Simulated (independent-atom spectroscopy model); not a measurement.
## SrGdCuS₃: ion backscattering

Material: SrGdCuS₃, density 5.049 g/cm³ (from a DFT-relaxed cell). Simulated ion backscattering from a thin film (Rutherford cross sections with L'Ecuyer screening, mean atomic weights, no energy loss or resonances); ideal resolution, and atoms about as light as the ion give no peak.

Conditions: 2.3 MeV ⁴He ions, scattering angle 120°.

```
energy (keV)  assignment  relative intensity  kinematic factor  cross section (b/sr)
        1578           S                18.6            0.6861                 0.437
        1903          Cu                20.6            0.8276                  1.45
        2005          Sr                35.4            0.8718                  2.50
        2131          Gd               100.0            0.9265                  7.05
```

Question: How do the shares of the listed intensity compare with the atomic fractions?

Answer: Gd: 57.3 % of the intensity, 16.7 % of the atoms; Sr: 20.3 % of the intensity, 16.7 % of the atoms; Cu: 11.8 % of the intensity, 16.7 % of the atoms; S: 10.7 % of the intensity, 50.0 % of the atoms. The Rutherford cross section grows roughly as Z².
